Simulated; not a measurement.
Ga3Ir:
Space group P4₂/mnm (No. 136); a = b = 6.5172 Å, c = 6.6136 Å, α = β = γ = 90.00°

```
atom  site  symmetry       x       y       z
----  ----  --------  ------  ------  ------
Ga      4c     2/m..  0.0000  0.5000  0.0000
Ga      8j       ..m  0.1377  0.1377  0.2413
Ir      4f      m.2m  0.3398  0.3398  0.0000
```

Relaxed at zero pressure with DFT-r²SCAN with PAW potentials.

Question: The volume is lowered by 9 % and shape and atoms relax at that volume. What pressure results, and how do the axes share the change?

Answer: 14.2 GPa; a -2.0 %, b -2.0 %, c -5.3 %; the energy rises by 64 meV/atom.

Question: The gap sampled on the k-mesh is 0.19 eV before. And after?

Answer: 0.28 eV.

Question: Give the new structure.

Answer: 
Space group P4₂/mnm (No. 136); a = b = 6.3884 Å, c = 6.2635 Å, α = β = γ = 90.00°

```json
[
 {"atom": "Ga", "site": "4c", "symmetry": "2/m..", "x": "0.0000", "y": "0.5000", "z": "0.0000"},
 {"atom": "Ga", "site": "8j", "symmetry": "..m", "x": "0.1358", "y": "0.1358", "z": "0.2318"},
 {"atom": "Ir", "site": "4f", "symmetry": "m.2m", "x": "0.3446", "y": "0.3446", "z": "0.0000"}
]
```

The phase is kept; no other phase was compared at this pressure.

Space group P4_2/mnm. The first step of the workflow began from a Materials Project structure, measured or hypothetical; the Crystallography Open Database copy checked does not list it. Whether it is the stable phase at ambient conditions was not checked. Symmetry was held in the r²SCAN relaxation; whether a distortion lowers the energy is not shown. The run is not spin-polarised. Scalar-relativistic: spin–orbit coupling is off unless named, which matters more the heavier the elements.

Potentials: the later of the program's two PAW sets.
